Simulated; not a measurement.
LaCl3:
```
LaCl3
1.0
    7.54763     0.00000     0.00000
   -3.77381     6.53644     0.00000
    0.00000     0.00000     4.37909
La Cl
2 6
Cartesian
  3.77381   2.17881   3.28432
  0.00000   4.35762   1.09477
  1.97779   4.55274   3.28432
  1.79602   1.98370   1.09477
  4.59374   3.98918   1.09477
 -0.81992   2.54725   3.28432
 -1.15787   5.97288   3.28432
  4.93168   0.56355   1.09477
```

Relaxed with r²SCAN. Special points in fractions of this cell's reciprocal vectors: Γ (0.000, 0.000, 0.000); M (0.500, 0.000, 0.000); K (0.333, 0.333, 0.000); A (0.000, 0.000, 0.500); L (0.500, 0.000, 0.500); H (0.333, 0.333, 0.500).

Question: List the band energies nearest the valence-band maximum at these points for r²SCAN with spin–orbit coupling (plane waves, PAW).

Answer: In eV from the valence-band maximum; about four levels below and three above (degenerate sets whole), none deeper than 8.9 eV; points with the same levels are listed once.

| k | below | above |
|---|---|---|
| Γ | -0.04 -0.04 0.00 0.00 | 4.32 4.32 4.33 4.33 |
| M | -0.33 -0.33 -0.02 -0.02 | 4.33 4.33 4.34 4.34 |
| K | -0.19 -0.19 -0.17 -0.17 | 4.33 4.33 4.34 4.34 |
| A | -0.48 -0.48 -0.48 -0.48 | 4.28 4.28 4.28 4.28 |
| L | -0.31 -0.31 -0.31 -0.31 | 4.30 4.30 4.30 4.30 |
| H | -0.33 -0.33 -0.32 -0.32 | 4.30 4.30 4.31 4.31 |

Space group P6_3/m. The workflow started from a Materials Project entry (that database holds measured and hypothetical structures alike); the Crystallography Open Database copy checked does not list it. Whether it is the stable phase at ambient conditions was not checked. The r²SCAN relaxation kept the symmetry of its start; its stability against distortions is not shown here.

Potentials: the later of the program's two PAW sets.
